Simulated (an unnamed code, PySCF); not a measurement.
Task: Find candidates with mean static polarisability 21 to 34 bohr³ (PBE/def2-TZVPD, PySCF); atomisation energy 270 to 360 kcal/mol (CCSD(T)/CBS(cc-pV(Q+d)Z,cc-pV(5+d)Z) + [CCSDT(Q) - CCSD(T)]/cc-pV(D+d)Z + core + X2C, the unnamed code); highest occupied level -9.7 to -6.3 eV (PBE/def2-TZVPD, PySCF).

Result: This is not unique; one that fits is 

| substance | mean static polarisability | atomisation energy | highest occupied level | conditions |
|---|---|---|---|---|
| F2OS (SMILES O=S(F)F) | 28.2 bohr³ | 311.1 kcal/mol | -8.31 eV | gas phase, geometry B3LYP-D3(BJ)/def2-TZVP; electronic, to ground-state atoms. No spin-orbit coupling |
| O3S (SMILES O=S(=O)=O) | 29.5 bohr³ | 346.8 kcal/mol | -8.29 eV | gas phase, geometry B3LYP-D3(BJ)/def2-TZVP; electronic, to ground-state atoms. No spin-orbit coupling |

Stability and synthesis are not judged here.
